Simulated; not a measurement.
CaZrN2:
```yaml
crystal:
  lattice:
    - [1.65504, 0.95554, 5.59650]
    - [-1.65504, 0.95554, 5.59650]
    - [0.00000, -1.91108, 5.59650]
  atoms:
    - { symbol: Ca, position: [0.00000, 0.00000, 0.00000] }
    - { symbol: Zr, position: [0.50000, 0.50000, 0.50000] }
    - { symbol: N, position: [0.23827, 0.23827, 0.23827] }
    - { symbol: N, position: [0.76173, 0.76173, 0.76173] }
```

Relaxed with r²SCAN.

**Question.** Give charges and volumes of the independent atoms from Bader basins, with the unnamed program at the r²SCAN level (PAW).

**Answer.** 

| atom | Bader charge (e) | Bader volume (Å³) |
|---|---|---|
| Ca1 | +1.43 | 11.6 |
| Zr2 | +2.31 | 10.9 |
| N3 | -1.87 | 15.3 |

Space group R-3m. The first step of the workflow began from a Materials Project structure, measured or hypothetical; the Crystallography Open Database copy checked does not list it. Whether it is the stable phase at ambient conditions was not checked. The r²SCAN relaxation kept the symmetry of its start; its stability against distortions is not shown here. No spin polarisation was allowed.

Potentials: the later of the program's two PAW sets.
